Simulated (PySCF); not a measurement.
**C4H8BN (SMILES NB1CC=CC1): values from several kinds of calculation**

**Molecular properties.** Highest occupied level: -7.91 eV (CAM-B3LYP/def2-TZVP, PySCF) [1]. Highest occupied level: -9.01 eV (HF/def2-TZVP, PySCF) [2]. Highest occupied level: -5.49 eV (PBE/def2-TZVP, PySCF) [1]. Highest occupied level: -5.50 eV (PBE/def2-TZVP, PySCF) [2]. Orbital gap: 9.47 eV (CAM-B3LYP/def2-TZVP, PySCF) [1]. Orbital gap: 12.18 eV (HF/def2-TZVP, PySCF) [2]. Orbital gap: 5.31 eV (PBE/def2-TZVP, PySCF) [2]. Orbital gap: 5.32 eV (PBE/def2-TZVP, PySCF) [1].

[1] gas phase, geometry PBE0-D3(BJ)/def2-SVP. [2] gas phase, geometry B3LYP-D3(BJ)/def2-SVP.

Each value carries the errors of the level beside it; levels differ from row to row.
